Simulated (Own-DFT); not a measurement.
# Energy and forces against displacement in twinned zincblende GaAs, 48 atoms (As24Ga24)

These are calculations, not measurements. They come from Own-DFT, an in-house plane-wave density functional program, since retired, whose code no person has reviewed. Each row is one single-point run on a periodic cell that was not relaxed, without spin or spin-orbit coupling.

Settings of every run: PBE; PseudoDojo norm-conserving scalar-relativistic files; cutoff 42 hartree; 4 x 4 x 2 k mesh centred on Gamma; Fermi-Dirac smearing of 0.1 eV.

Known limits: forces on such cells moved up to 12 meV/angstrom on a denser k mesh; stress not checked against mesh or cutoff.

Cell vectors in Å: (5.653, -5.653, 0.000); (0.000, 5.653, -5.653); (11.307, 11.307, 11.307). In each run every atom was moved at random and independently from its ideal site; u is the rms move along one axis. E is the free energy for each atom above the fitted value at u = 0, and F the rms of the force components.

| run | u (Å) | E (meV/atom) | F (eV/Å) | largest force (eV/Å) | P (GPa) |
|---|---|---|---|---|---|
| 1 | 0.0286 | 14.7 | 0.390 | 1.64 | 3.58 |
| 2 | 0.0293 | 13.0 | 0.355 | 1.31 | 3.55 |
| 3 | 0.0303 | ? | ? | ? | ? |
| 4 | 0.0607 | 63.3 | 0.867 | 3.18 | 4.25 |
| 5 | 0.0635 | 71.9 | 0.952 | 4.00 | 4.35 |
| 6 | 0.1001 | 150.2 | 1.413 | 6.25 | 5.36 |
| 7 | 0.1012 | 188.7 | 1.534 | 5.85 | 6.00 |
| 8 | 0.1058 | 178.7 | 1.504 | 5.95 | 5.63 |

## Worked fit

For small independent moves the energy grows as E = (3/2) K u², with K the mean stiffness felt by one atom. The runs with u up to 0.11 Å give K = 11.2 ± 0.5 eV/Å², with residuals divided by u² + 0.0006 Å², since the noise grows with the moves. The scatter is 4.0 meV/atom at u = 0.05 Å. The forces follow F = G u with G = 14.1 eV/Å²; no force at u = 0 is resolved. G exceeds K because the moves of its neighbours add to the force on an atom, and stiffness differs between atoms. The pressure follows P = 3.43 + 214 u² GPa: at fixed volume, shortened bonds push harder than stretched ones pull.

## Withheld run

Question: what energy and rms force should run 3 give?

The fit gives 15 ± 2 meV/atom and about 0.43 eV/Å. The calculation gave 16.2 meV/atom and 0.398 eV/Å.
